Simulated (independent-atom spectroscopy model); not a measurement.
## MgIn₂N₂: photoelectron survey

Material: MgIn₂N₂, density 6.235 g/cm³ (from a DFT-relaxed cell). Peak areas are calculated for a homogeneous solid (computed cross sections, dipole angular factors, TPP-2M paths, tabulated binding energies of the elements, no chemical shifts). The TPP-2M gap parameter is set to 0, which shortens the paths if the solid is an insulator. Listed are full shells bound by more than 14 eV, with kinetic energy above 150 eV and area above 1 % of the strongest (a doublet is listed only if both partners pass the cuts on binding and kinetic energy, and then whole if its stronger partner passes 1 %); Auger lines and the 2s levels of N, O and F are left out, and shallow levels are bands in real solids.

Input settings:

```yaml
task: "xps"
elements: ["Mg", "In", "N"]
counts: [1, 2, 2]
density: 6.235   # g/cm^3
photon_energy: 1486.7   # eV
source_analyser_angle: 54.7   # deg
valence_electrons: 18
tpp_gap_parameter: 0.0   # eV
```

Conditions: photon energy 1486.7 eV, 54.7° between source and analyser.

```tsv
binding energy (eV)	assignment	relative intensity
16.9	In 4d5/2	13.3
17.7	In 4d3/2	9.2
49.3	Mg 2p	1.6
73.5	In 4p	23.5
88.6	Mg 2s	2.8
122.9	In 4s	7.0
401.6	N 1s	14.1
443.9	In 3d5/2	100.0
451.4	In 3d3/2	68.7
665.3	In 3p3/2	57.7
703.2	In 3p1/2	27.4
827.2	In 3s	17.7
1303.0	Mg 1s	13.8
```

Problem. How do the shares of the listed intensity compare with the atomic fractions?

Solution. In: 91.0 % of the intensity, 40.0 % of the atoms; Mg: 5.1 % of the intensity, 20.0 % of the atoms; N: 4.0 % of the intensity, 40.0 % of the atoms. Subshell cross sections and mean free paths differ from peak to peak.
